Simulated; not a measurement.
CsCl-type EuMn

Method: PBE+U (U_eff = 6 eV on Eu 4f), scalar-relativistic; collinear spin; PAW, 420 eV, Γ-centred 8×8×8 mesh, 0.05 eV Gaussian smearing; PAW files: the program's generated set soft_2.

```
Eu Mn
1.0
     3.75956    0.00000    0.00000
     0.00000    3.75956    0.00000
     0.00000    0.00000    3.75956
Eu Mn
1 1
Direct
  0.00000 0.00000 0.00000
  0.50000 0.50000 0.50000
```

The start was a prototype's sites filled with these elements, not a measured cell.

Magnetic state: ferrimagnetic, site spin moments Eu 7.07; Mn -3.96 μB.

The run above is the reference. The same cell was run again with other input settings; several of them aren't fit for production, so the rows show the settings' effect and aren't properties of the material.

| keys changed | outcome | ΔE (meV/atom) | P (GPa) | gap on the mesh (eV) | cell moment (μB) | largest force component (eV/Å) | SCF iterations | rough core-seconds | new warnings |
| --- | --- | --- | --- | --- | --- | --- | --- | --- | --- |
| none (reference) | converged | 0.0 | 0.0 | metal | 3.56 | 0.000 | – | – | – |
| scf.occupations.width: 0.05 → null; scf.occupations.method: "gaussian" → "tetrahedron"; scf.algorithm: "direct_min"; hamiltonian.hubbard: {"sites": [{"species": "Eu", "l": "f", "u_eff": 6.0}]} → {"sites": [{"species": "Mn", "l": "d", "u_eff": 6.0}], "double_counting": "fll"} | refused | – | – | – | – | – | 0 | 0.1 | – |
| kpoints.mp_grid.shift: [0.5, 0.5, 0.5] | converged | -1.9 | 0.2 | metal | 3.56 | 0.000 | 17 | 12 | – |
| scf.algorithm: "direct_min" | converged | 0.0 | 0.0 | metal | 3.56 | 0.000 | 16 | 40 | – |
| scf.n_extra_bands: 8; scf.eigensolver.kind: "davidson"; basis.precision: "f64" | converged | 0.0 | 0.0 | metal | 3.56 | 0.000 | 17 | 21 | moment headroom below auto; open shell order search |

These changes also left energy (to 0.1 meV/atom), pressure, gap, moment and forces as in the reference: basis.xc_grid: 3 | scf.occupations.method: "gaussian" → "cold".

ΔE is the energy with the smearing extrapolated to zero. It is left out where the change alters the Hamiltonian or the spin treatment. The varied runs start from atomic densities (corrected by the program's trained start where that serves), with the default search for lower states unless a row changes it, while the reference went on from a saved state, so a magnet may end in another state whatever the setting.

- Message for «scf.occupations.width: 0.05 → null; scf.occupations.method: "gaussian" → "tetrahedron"; scf.algorithm: "direct_min"; hamiltonian.hubbard: {"sites": [{"species": "Eu", "l": "f", "u_eff": 6.0}]} → {"sites": [{"species": "Mn", "l": "d", "u_eff": 6.0}], "double_counting": "fll"}»: inconsistent input (scf.algorithm, scf.occupations.method): direct minimisation with tetrahedron occupations — the free energy that is minimised is that of smeared or fixed occupations, and a tetrahedron fill has neither; use a smearing scheme or fixed occupations, or the default algorithm without …

(1) What happens with these changes: hamiltonian.dispersion: "d3bj"?

Answer:

(1) outcome converged, P (GPa) -0.9, gap on the mesh (eV) metal, cell moment (μB) 3.56, largest force component (eV/Å) 0.000, SCF iterations 17, rough core-seconds 19, new warnings dispersion switch in reach.

The pair part of a dispersion correction pulls inward (a three-body part mostly pushes out), and in metals and ionic crystals with large ions it often overbinds.

2 further runs (cut off, refused for memory, with changed atoms or starts, or in doubt) are left out.

Of the reference: Open d and f shells can converge to several self-consistent states; this is the one that the run reached. For elements this heavy, spin–orbit coupling would shift levels and gaps; it isn't included here. Site moments are of spin, integrated over atomic spheres.

Hardware used for the timed runs behind this: 2 threads of Arm Neoverse V2. The hosts were shared with other jobs. The program was a development build.
